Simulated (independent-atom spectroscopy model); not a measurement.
## X-ray reflectivity of MoSe₂ / SiO₂

Model calculation of the specular X-ray reflectivity by Parratt recursion with Névot-Croce roughness and Henke factors; no beam divergence or background; θ is the grazing angle of incidence, not 2θ. Photon energy 17479.3 eV; layers from the top.

```tsv
layer	density (g/cm³)	thickness (nm)	roughness of its top (nm)
MoSe₂	5.94	46.8	0.45
SiO₂	2.2	substrate	0.71
```

```
θ (°)  log₁₀ R
 0.06    -0.02
 0.07    -0.02
 0.08    -0.03
 0.09    -0.03
  0.1    -0.04
 0.11    -0.05
 0.12    -0.06
 0.13    -0.07
 0.14    -0.11
 0.15    -0.25
 0.16    -0.59
 0.17    -0.98
 0.18    -1.01
 0.19    -1.11
  0.2    -1.75
 0.21    -1.32
 0.22    -1.50
 0.23    -2.16
 0.24    -1.70
 0.25    -1.69
 0.26    -2.27
 0.27    -2.25
 0.28    -1.92
 0.29    -2.14
  0.3    -2.78
 0.31    -2.38
 0.32    -2.20
 0.33    -2.51
 0.34    -3.05
 0.35    -2.57
 0.36    -2.45
 0.37    -2.80
 0.38    -3.26
 0.39    -2.79
  0.4    -2.69
 0.41    -3.02
 0.42    -3.47
 0.43    -3.02
 0.44    -2.90
 0.45    -3.19
 0.46    -3.66
 0.47    -3.26
 0.48    -3.09
 0.49    -3.33
  0.5    -3.82
 0.51    -3.50
 0.52    -3.29
 0.53    -3.46
 0.54    -3.93
 0.55    -3.75
```

The reflectivity stays below one half from 0.16° on. Away from its ends the grid shows 10 minima deeper than 0.02 in log₁₀ R, and log₁₀ R is -3.8 at 0.55°.
